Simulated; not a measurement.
Is this Si2Ge3 stable against decomposition?

All numbers below come from an electronic-structure code, DFT PBE, scalar-relativistic, plane waves, PAW. All cells share a 420 eV cutoff and Γ-centred k meshes spaced at most about 0.3 Å⁻¹ (about 0.25 or finer for metals, 2π included). No spin polarisation.

Energies over the elements count from the elements' standard structures at the same level, with no fitted energy shifts.

All energies are static (0 K, no zero-point motion).

The competitors are the elements and 3 reference phases of this chemical system (from databases or known types: Si7Ge, SiGe, SiGe2), relaxed at the same level; other known phases may be missing.

The candidate was reached from: Cu3Te2 type (P4mm).

```yaml
crystal:
  lattice:
    - [4.11340, 0.00000, 0.00000]
    - [0.00000, 4.11340, 0.00000]
    - [0.00000, 0.00000, 6.43878]
  atoms:
    - { symbol: Si, position: [0.00000, 0.00000, 0.73558] }
    - { symbol: Si, position: [0.50000, 0.50000, 0.24355] }
    - { symbol: Ge, position: [0.50000, 0.00000, 0.96979] }
    - { symbol: Ge, position: [0.00000, 0.50000, 0.96979] }
    - { symbol: Ge, position: [0.00000, 0.00000, 0.35130] }
```

**Question.** Is it stable, and against what?

**Answer.** Not stable. Its formation energy is 0.508 eV/atom. The lowest competing mixture at this composition is this:

```json
{"phase": "Si", "space group": "-", "source": "element", "share of atoms": "0.4000", "ΔE_f (eV/atom)": "-0.0007"}
{"phase": "Ge", "space group": "-", "source": "element", "share of atoms": "0.6000", "ΔE_f (eV/atom)": "-0.0032"}
```

The lowest database cells of Si (-0.0007) and Ge (-0.0032) lie slightly below the reference, hence the non-zero entries.

The mixture lies at -0.002 eV/atom, and the candidate lies 0.51 eV/atom above it. The candidate matches no cell in the subsets of the Crystallography Open Database and the Materials Project at hand. The margin is far too high for a likely synthesis.
